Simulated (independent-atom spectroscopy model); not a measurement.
# Photoelectron survey of In₂O₃

Material: In₂O₃, density 7.18 g/cm³ (nominal value). Simulated without chemical shifts from Dirac-Slater cross sections, dipole angular factors and TPP-2M paths; analyser transmission is flat. The TPP-2M gap parameter is 2.9 eV. Listed are full shells bound by more than 14 eV, with kinetic energy above 150 eV and area above 1 % of the strongest (a doublet is listed only if both partners pass the cuts on binding and kinetic energy, and then whole if its stronger partner passes 1 %); Auger lines and the 2s levels of N, O and F are left out, and shallow levels are bands in real solids.

Conditions: photon energy 1253.6 eV, 54.7° between source and analyser.

```
binding energy (eV)  assignment  relative intensity
               16.9    In 4d5/2                13.5
               17.7    In 4d3/2                 9.4
               73.5       In 4p                20.9
              122.9       In 4s                 6.1
              443.9    In 3d5/2               100.0
              451.4    In 3d3/2                68.4
              532.0        O 1s                30.2
              665.3    In 3p3/2                45.2
              703.2    In 3p1/2                20.8
              827.2       In 3s                12.7
```
